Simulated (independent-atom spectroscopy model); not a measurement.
# X-ray reflectivity of V / Ti / SiO₂ / MoS₂ / InP

Model calculation of the specular X-ray reflectivity by Parratt recursion with Névot-Croce roughness and Henke factors; no beam divergence or background; θ is the grazing angle of incidence, not 2θ. Photon energy 6930.3 eV; layers from the top.

```tsv
layer	density (g/cm³)	thickness (nm)	roughness of its top (nm)
V	5.3	38.9	0.87
Ti	4.4	2.8	0.49
SiO₂	2.02	37.4	0.93
MoS₂	4.94	5.99	0.2
InP	4.81	substrate	0.36
```

```csv
θ (°),log₁₀ R
0.06,-0.02
0.07,-0.02
0.08,-0.02
0.09,-0.03
0.1,-0.03
0.11,-0.03
0.12,-0.04
0.13,-0.04
0.14,-0.05
0.15,-0.05
0.16,-0.05
0.17,-0.06
0.18,-0.06
0.19,-0.07
0.2,-0.07
0.21,-0.08
0.22,-0.08
0.23,-0.09
0.24,-0.10
0.25,-0.10
0.26,-0.11
0.27,-0.12
0.28,-0.13
0.29,-0.14
0.3,-0.16
0.31,-0.17
0.32,-0.19
0.33,-0.22
0.34,-0.26
0.35,-0.31
0.36,-0.38
0.37,-0.48
0.38,-0.61
0.39,-0.75
0.4,-0.77
0.41,-0.79
0.42,-0.95
0.43,-1.21
0.44,-1.28
0.45,-1.18
0.46,-1.22
0.47,-1.39
0.48,-1.42
0.49,-1.32
0.5,-1.33
0.51,-1.55
0.52,-2.00
0.53,-2.04
0.54,-1.68
0.55,-1.54
```

The reflectivity stays below one half from 0.35° on. Away from its ends the grid shows 3 minima deeper than 0.02 in log₁₀ R, and log₁₀ R is -1.5 at 0.55°.
